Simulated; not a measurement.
Sn7Ru3: do the settings matter for the field gradients?

Cell: a structure deposited in the COD, ions relaxed with PBE at fixed cell.

```cif
data_Sn7Ru3
_symmetry_space_group_name_H-M 'Im-3m'
_symmetry_Int_Tables_number 229
_cell_length_a 9.3532
_cell_length_b 9.3532
_cell_length_c 9.3532
_cell_angle_alpha 90.000
_cell_angle_beta 90.000
_cell_angle_gamma 90.000
loop_
_atom_site_label
_atom_site_type_symbol
_atom_site_symmetry_multiplicity
_atom_site_Wyckoff_symbol
_atom_site_fract_x
_atom_site_fract_y
_atom_site_fract_z
Sn1 Sn 12 d 0.2500 0.0000 0.5000
Sn7 Sn 16 f 0.1611 0.1611 0.1611
Ru Ru 12 e 0.3448 0.0000 0.0000
```

One atom of each set is listed; the run and its k-mesh use a cell of 20 atoms with edges of 8.10, 8.10, 8.10 Å.

Reference run. Level of theory: DFT, PBE, plane waves and PAW, scalar-relativistic, 420 eV cutoff, Γ-centred 4×4×4 k-points, Fermi–Dirac smearing 0.05 eV.

Task: The input is changed as follows: `accuracy`: not typed → low; `scf.occupations.width`: 0.05 → 0.2. What happens to V_zz (10²¹ V/m²) and η?

Result: 

| site | V_zz reference | η reference | V_zz changed | η changed |
| --- | --- | --- | --- | --- |
| Sn1 | -23.8 | 0.00 | -22.5 | 0.00 |
| Sn7 | 10.85 | 0.00 | 10.09 | 0.00 |
| Ru | -6.48 | 0.00 | -5.79 | 0.00 |

The largest change of V_zz is on Sn1, from -23.8 to -22.5. In per cent, |V_zz| changes by -7 to -5 on Sn, -11 on Ru (all sites that start above 2). 

On the reference run: At this cell the principal stresses reach 5 GPa in size with PBE, which can matter for small gradients. The run finds no gap above 0.1 eV (a metal, or nearly one), so the gradients can move by 10 % or more with the k-mesh. Without spin–orbit coupling (the program notes it for Ru and Sn) the gradients can shift by some per cent, and by up to a factor of two, as the program warns. With these PAW files V_zz is typically within 2 to 3 % of all-electron values, but misses above 10 % occur on Ru.

Of two timed runs behind this (inputs of 20 atoms), the shorter needed 67 s of wall time and the longer 2.4 min, on one thread of Arm Neoverse V1. Launch command: `dft run input.yaml --threads 1 --pin off --max-ram 3072MiB --backend cpu --events-out ev --progress --plain --runs-dir out`. The hosts were shared, and the program was a development build.
